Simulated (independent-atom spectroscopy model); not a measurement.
# TbCo₁₂B₆: photoelectron survey

Material: TbCo₁₂B₆, density 8.344 g/cm³ (from a DFT-relaxed cell). Simulated survey. Each area is atoms × Dirac-Hartree-Slater cross section × dipole angular factor (unpolarised light) × TPP-2M mean free path, with flat transmission and tabulated elemental binding energies, so there are no chemical shifts. The TPP-2M gap parameter is set to 0, which shortens the paths if the solid is an insulator. At this photon energy non-dipole terms are ignored and TPP-2M is extrapolated. Listed are full shells bound by more than 14 eV, with kinetic energy above 150 eV and area above 1 % of the strongest (a doublet is listed only if both partners pass the cuts on binding and kinetic energy, and then whole if its stronger partner passes 1 %); Auger lines and the 2s levels of N, O and F are left out, and shallow levels are bands in real solids.

Input settings:

```yaml
task: "xps"
elements: ["Tb", "Co", "B"]
counts: [1, 12, 6]
density: 8.344   # g/cm^3
photon_energy: 9251.7   # eV
source_analyser_angle: 60   # deg
valence_electrons: 135
tpp_gap_parameter: 0.0   # eV
```

Conditions: photon energy 9251.7 eV, 60° between source and analyser.

```csv
binding energy (eV),assignment,relative intensity
58.9,Co 3p3/2,1.6
59.9,Co 3p1/2,0.85
101.0,Co 3s,4.4
150.5,Tb 4d,1.4
284.1,Tb 4p3/2,2.1
322.4,Tb 4p1/2,1.2
396.0,Tb 4s,1.4
778.1,Co 2p3/2,11.3
793.2,Co 2p1/2,6.1
925.1,Co 2s,28.3
1241.1,Tb 3d5/2,3.8
1276.9,Tb 3d3/2,2.9
1611.0,Tb 3p3/2,8.5
1768.0,Tb 3p1/2,4.9
1968.0,Tb 3s,4.8
7514.0,Tb 2p3/2,16.1
7709.0,Co 1s,100.0
8252.0,Tb 2p1/2,6.3
8708.0,Tb 2s,2.5
```

Q: How do the shares of the listed intensity compare with the atomic fractions?

A: Co: 73.2 % of the intensity, 63.2 % of the atoms; Tb: 26.8 % of the intensity, 5.3 % of the atoms. Subshell cross sections and mean free paths differ from peak to peak. No peak is listed for B (not excited, outside the range or under the cut).
